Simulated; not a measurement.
Does relaxation matter for the field gradients of CoPdO2?

Start: a structure deposited in the COD.

```cif
data_structure
_symmetry_space_group_name_H-M 'P 1'
_symmetry_Int_Tables_number 1
_cell_length_a 6.1822
_cell_length_b 6.1822
_cell_length_c 6.1822
_cell_angle_alpha 26.605
_cell_angle_beta 26.605
_cell_angle_gamma 26.605
_cell_volume 41.78
loop_
_atom_site_label
_atom_site_type_symbol
_atom_site_fract_x
_atom_site_fract_y
_atom_site_fract_z
_atom_site_occupancy
Co1 Co 0.50000 0.50000 0.50000 1
Pd2 Pd 0.00000 0.00000 0.00000 1
O3 O 0.11215 0.11215 0.11215 1
O4 O 0.88785 0.88785 0.88785 1
```

Sites (sets of like atoms) are named by element and the number of their first atom in this list.

Method: Kohn–Sham DFT, PBE, plane waves and PAW, scalar-relativistic, collinear spin, 420 eV cutoff, Γ-centred 13×13×13 k-points, Fermi–Dirac smearing 0.05 eV. Start moments as typed (μB): 3 on each Co, none on the rest.

The largest force at the start is 0.21 eV/Å. Relaxing the ions at fixed cell moves them by 0.008 Å at most (atom 3, O) and 0.006 Å rms.

```
site  atom  moved (Å)              first shell before               first shell after  V_zz before (10²¹ V/m²)  η before
  Co     1      0.000                   6 O at 1.91 Å                   6 O at 1.91 Å                     1.44      0.00
  Pd     2      0.000       2 O at 2.01 Å, angle 180°       2 O at 2.01 Å, angle 180°                     5.29      0.00
   O     3      0.008  3 Co at 1.91 Å, 1 Pd at 2.01 Å  3 Co at 1.91 Å, 1 Pd at 2.01 Å                     3.21      0.00
```

Question: What are V_zz and η after the relaxation?

Answer: 

```tsv
site	atom	V_zz after	η after	change of V_zz
Co	1	1.29	0.00	-0.15
Pd	2	5.69	0.00	+0.40
O	3	3.14	0.00	-0.07
```

The largest change of V_zz is on Pd, from 5.29 to 5.69. In per cent, |V_zz| changes by +8 on Pd, -2 on O (all sites that start above 2).

With no gap above 0.1 eV, as in a metal, the gradients can converge slowly in k. Without spin–orbit coupling (the program notes it for Pd) the gradients can shift by some per cent, and by up to a factor of two, as the program warns. Semilocal functionals can leave a metal where correlation in the d or f shell opens a gap in the real compound, and that would change the values at and beside Co. With these PAW files V_zz is typically within 2 to 3 % of all-electron values, but misses above 10 % occur on Co, Pd. The start moments die out, and the run ends without spin.

Cost: of two timed runs behind this (inputs of 4 atoms), the shorter needed 66 s of wall time and the longer 2.8 min, on one thread of Arm Neoverse V1. Launch command: `dft run input.yaml --threads 1 --pin off --max-ram 3072MiB --backend cpu --events-out ev --progress --plain --runs-dir out`. The hosts were shared, so the times are rough. The program was a development build.
